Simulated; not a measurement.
## TiO2: how the half-step-shifted k-point mesh moves the results

All numbers below come from an electronic-structure code, DFT LDA, scalar-relativistic, plane waves, PAW.

```yaml
crystal:
  lattice:
    - [2.70603, -2.70666, 0.00000]
    - [2.70603, 2.70666, 0.00000]
    - [-2.63353, 0.00000, 4.79664]
  atoms:
    - { symbol: Ti, position: [0.13411, 0.86589, 0.25000] }
    - { symbol: Ti, position: [0.86589, 0.13411, 0.75000] }
    - { symbol: O, position: [0.33122, 0.08876, 0.66715] }
    - { symbol: O, position: [0.66878, 0.91124, 0.33285] }
    - { symbol: O, position: [0.91124, 0.66878, 0.83285] }
    - { symbol: O, position: [0.08876, 0.33122, 0.16715] }
```

* plane-wave cutoff: 420 eV
* occupation rule: Gaussian smearing, 0.02 eV
* spin treatment: unpolarised

The atoms stay fixed while the half-step-shifted k-point mesh is varied. ΔE is the energy extrapolated to zero smearing, less that of the reference run (8×8×6 Γ-centred mesh, Gaussian smearing 0.02 eV). The cell isn't necessarily relaxed at this level. Pressure is positive in compression.

```json
{"shifted mesh": "4×4×4", "ΔE (meV/atom)": "-0.76", "P (GPa)": "-12.95", "largest change of a force component (eV/Å)": "0.007", "gap on mesh (eV)": "2.578", "irreducible points": "20"}
{"shifted mesh": "6×6×4", "ΔE (meV/atom)": "0.04", "P (GPa)": "-12.95", "largest change of a force component (eV/Å)": "0.001", "gap on mesh (eV)": "2.248", "irreducible points": "42"}
{"shifted mesh": "6×6×6", "ΔE (meV/atom)": "0.00", "P (GPa)": "-12.95", "largest change of a force component (eV/Å)": "0.001", "gap on mesh (eV)": "2.266", "irreducible points": "63"}
```

Cost: 3 runs of about 0.16 core-minutes in all, on Oxide Virtual Turin-like Processor (Zen 5) (shared hosts).